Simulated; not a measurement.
Consider the following.

Starting cell, ZrN (rock salt):

```yaml
crystal:
  lattice:
    - [0.00000, 2.29761, 2.29761]
    - [2.29761, 0.00000, 2.29761]
    - [2.29761, 2.29761, 0.00000]
  atoms:
    - { symbol: N, position: [0.00000, 0.00000, 0.00000] }
    - { symbol: Zr, position: [0.50000, 0.50000, 0.50000] }
```

A phonon eigenvector at Γ is frozen into this cell: atom i moves by Q times the vector below, so Q is the largest atomic displacement, in Å. The cell is held. It is one choice among 3 degenerate patterns.

```csv
atom,x,y,z
N1,0.000,0.000,1.000
Zr2,0.000,0.000,-0.154
```

All values below come from PBE (plane waves to 420 eV, PAW, scalar-relativistic). k mesh 17×17×17 (Γ-centred), Fermi-Dirac smearing 0.05 eV. The energy includes the smearing's −TS. With partly filled bands, energies and forces of such displacements shift with the k mesh and the smearing. The PAW data are the program's earlier set. ZrN is run without spin polarisation. ZrN was relaxed with its symmetry unable to fall. The zero of ΔE is the undisplaced structure.

The scan covers Q from -0.100 to 0.100 Å in 13 points.

**Question.** Which space group does the distorted structure have?

**Answer.** I4mm (No. 107), lowered from Fm-3m.

**Question.** Is the energy the same for equal positive and negative displacements?

**Answer.** Even: the same for both signs.

**Question.** What is the energy change at Q = 0.100 Å?

**Answer.** 67 meV/cell.

**Question.** What harmonic wavenumber does the curvature at Q = 0 give?

**Answer.** 476 cm⁻¹.

(A displaced cell: forces are minus the slopes of the energy, force constants its curvatures, and phonons follow from these.)
